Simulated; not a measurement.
# Ba₂Hg under strain

These are results of DFT PBEsol, scalar-relativistic, plane waves, PAW, not measurements. Settings: 420 eV cutoff, 8×8×4 k-mesh, Gaussian smearing of 0.10 eV, no spin polarisation.

Starting point, cell and atoms relaxed:

```xyz
6
Lattice="4.1464 0.0000 0.0000 0.0000 4.1464 0.0000 0.0000 0.0000 14.8172" Properties=species:S:1:pos:R:3 pbc="T T T"
Ba    0.0000    0.0000    5.4974
Ba    2.0732    2.0732    1.9112
Ba    2.0732    2.0732   12.9060
Ba    0.0000    0.0000    9.3198
Hg    0.0000    0.0000    0.0000
Hg    2.0732    2.0732    7.4086
```

Deformation: shear that moves c along a by the strain times its height over the a-b plane, the cell held and the atoms relaxed, all within the symmetry that the strain leaves. Energies are extrapolated to zero smearing.

Spin–orbit coupling is left out, which can shift energies with elements as heavy as these.

```tsv
strain (%)	ΔE (meV/atom)	a (Å)	b (Å)	c (Å)
+0.0	0.0	4.146	4.146	14.817
+2.0	0.5	4.146	4.146	14.820
+4.0	2.0	4.146	4.146	14.829
+6.0	4.5	4.146	4.146	14.844
+8.0	7.9	4.146	4.146	14.865
+12.0	17.2	4.146	4.146	14.924
```

(1) What stiffness (1/V) d²E/dε² at zero strain does a cubic fit over all points give?

Results:

(1) A cubic fit gives (1/V) d²E/dε² = 10 GPa at zero strain (the shear constant for this plane and direction).

Wall times with 6 atoms in the input, where recorded: PBEsol single point, 28 s; PBEsol relaxation (5 runs), 2 to 3.1 min each. They ran on one thread of Arm Neoverse V1. Launch command: `dft run input.yaml --threads 1 --pin off --max-ram 2560MiB --backend cpu --events-out ev --progress --plain --runs-dir out`. The times give a sense of scale, and aren't a controlled comparison. The hosts were shared, and the program was a development build.
